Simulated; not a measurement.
**Ga2BiSb3: balancing the decomposition**

The calculation used DFT PBE, scalar-relativistic, plane waves, PAW. Settings: cutoff 420 eV, Γ-centred meshes spaced at most about 0.3 Å⁻¹, and about 0.25 Å⁻¹ or finer for metals (2π included), Gaussian smearing. No spin polarisation.

Formation energies are uncorrected and refer to the elements' standard structures at the same level.

All energies are static (0 K, no zero-point motion). These runs have no spin–orbit coupling, which can matter for Bi and Sb.

A trial structure of Ga2BiSb3 (reached from: CeB2Ir3 type (P6/mmm); relaxed: space group P6/mmm (No. 191), a = 6.148 Å, c = 5.143 Å) has a formation energy of 0.316 eV/atom. At its composition the lowest mixture among the elements and 8 reference phases computed alike (others may be missing) consists of these:

```json
{"phase": "BiSb (R3m)", "source": "Materials Project", "ΔE_f (eV/atom)": "-0.008"}
{"phase": "GaSb (F-43m)", "source": "COD", "ΔE_f (eV/atom)": "-0.166"}
```

Q: Write the balanced decomposition and find its energy per atom, per formula unit and per mole of formula units.

A: Balancing Ga, Bi and Sb gives Ga2BiSb3 → BiSb + 2 GaSb. The left side holds 6 atoms, and the products take 2/6 (BiSb) and 4/6 (GaSb) of them. The mixture therefore lies at 2/6 × (-0.008) + 4/6 × (-0.166) = -0.113 eV/atom. The reaction energy is -0.113 − (0.316) = -0.429 eV/atom. Times 6 atoms that is -2.574 eV per Ga2BiSb3, and times 96.485 it is -248 kJ per mole of Ga2BiSb3. Decomposition is downhill, so the trial structure is unstable against this mixture.
